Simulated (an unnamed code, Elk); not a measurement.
## Core-level binding energy of Zn in elemental Zn

```xyz
2
Lattice="2.7851 0.0000 0.0000 -1.3925 2.4119 0.0000 0.0000 0.0000 4.5118" Properties=species:S:1:pos:R:3 pbc="T T T"
Zn    0.0000    1.6080    1.1280
Zn    1.3925    0.8040    3.3839
```

The cell is held at a set volume and isn't relaxed, so it needn't be at zero pressure.

Level of theory: DFT with PBE, scalar-relativistic, in Elk 11.2.3 (with local patches); a Γ-centred 11×11×6 k mesh, Fermi–Dirac smearing of 0.082 eV, R·Kmax = 7, lmax = 8, sphere radii Zn 2.48 bohr, no spin polarisation. all-electron APW+lo with Dirac cores.

Elk's basis wasn't converged run by run.

Part or all of an electron is taken from a core state of atom 1 (Zn) and put into the lowest empty bands, so the cell stays neutral. The hole repeats at 2.8 Å and is shared by both spins, which makes its energy higher than that of a spin-polarised hole, most of all for deep s shells.

```csv
hole,ground-state level below the Fermi level (eV),ΔE per electron (eV),level below the new Fermi level (eV),valence charge drawn into the sphere (e)
0.50 in 2p3/2,993.29,1006.40,1019.68,0.399
1.00 in 2p3/2,993.29,1019.77,1046.98,?
```

**Question.** What belongs in the row "1.00 in 2p3/2", column "valence charge drawn into the sphere (e)"?

**Answer.** 0.783.

**Question.** Which two entries should agree by Slater's transition-state argument, and do they?

**Answer.** The level at half a hole and the energy of the whole hole: 1019.68 against 1019.77 eV, a difference of -0.10 eV. The whole hole costs 26.5 eV more than the depth of the ground-state level.

**Question.** What does the unnamed code give on PAW files with a hole dataset, in the same cell and mesh (cutoff 420 eV, files made under PBE, valence without spin)?

**Answer.** 2s 1174.05 eV, 1s 9664.80 eV, 2p 1025.83 eV. For p, d and f shells these are weighted means of the spin–orbit lines, which lie above the line of higher j. The two programs treat the hole's spin and the core's relativity in different ways, so their absolute values needn't agree.

**Question.** Replace the atom by Ga (the equivalent core). How alike is the screening?

**Answer.** The sphere gains 0.832 e over the ground state, against 0.783 e of valence charge with the whole hole.

Wall time of the runs with 2 atoms in the input: unnamed code (2 runs), 4 to 6.3 s each. They ran on one thread of Intel Xeon 6975P-C (Granite Rapids). The times give a sense of scale. The hosts were shared with other jobs. The unnamed code was a development build.
